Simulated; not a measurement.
Li$_{2}$O$_{2}$ in space group P6_3/mmc (No. 194; Li on 2a, Li on 2c, O on 4f) under volume change, plane-wave PAW HSE06, shape and atoms relaxed at each volume.

```json
[
 {"V (Å³/atom)": "7.286", "E − E(relaxed) (meV/atom)": "18.8", "P (GPa)": "9.06", "gap on the k-mesh (eV)": "4.92"},
 {"V (Å³/atom)": "7.526", "E − E(relaxed) (meV/atom)": "7.9", "P (GPa)": "5.54", "gap on the k-mesh (eV)": "4.84"},
 {"V (Å³/atom)": "7.766", "E − E(relaxed) (meV/atom)": "1.9", "P (GPa)": "2.56", "gap on the k-mesh (eV)": "4.76"},
 {"V (Å³/atom)": "8.006", "E − E(relaxed) (meV/atom)": "0.0", "P (GPa)": "0.00", "gap on the k-mesh (eV)": "4.68"},
 {"V (Å³/atom)": "8.246", "E − E(relaxed) (meV/atom)": "1.7", "P (GPa)": "-2.17", "gap on the k-mesh (eV)": "4.60"},
 {"V (Å³/atom)": "8.486", "E − E(relaxed) (meV/atom)": "6.4", "P (GPa)": "-4.04", "gap on the k-mesh (eV)": "4.52"},
 {"V (Å³/atom)": "8.727", "E − E(relaxed) (meV/atom)": "13.7", "P (GPa)": "-5.63", "gap on the k-mesh (eV)": "4.44"}
]
```

Task: What does a third-order Birch–Murnaghan fit give for V₀, B₀ and B′?

Result: V₀ = 8.01 Å³/atom, B₀ = 78.5 GPa, B′ = 4.3.

Task: How does the gap respond to pressure near equilibrium?

Result: dE_g/d ln V ≈ -2.7 eV, so dE_g/dP = −(dE_g/d ln V)/B₀ ≈ 34 meV/GPa (for the gap sampled on this mesh).

The workflow started from a Materials Project entry (that database holds measured and hypothetical structures alike); the Crystallography Open Database files this formula in space group No. 194, but the cells were not matched. Its standing as an ambient phase is unchecked. Symmetry was held in the HSE06 relaxation; whether a distortion lowers the energy is not shown.

Potentials: the later of the program's two PAW sets.
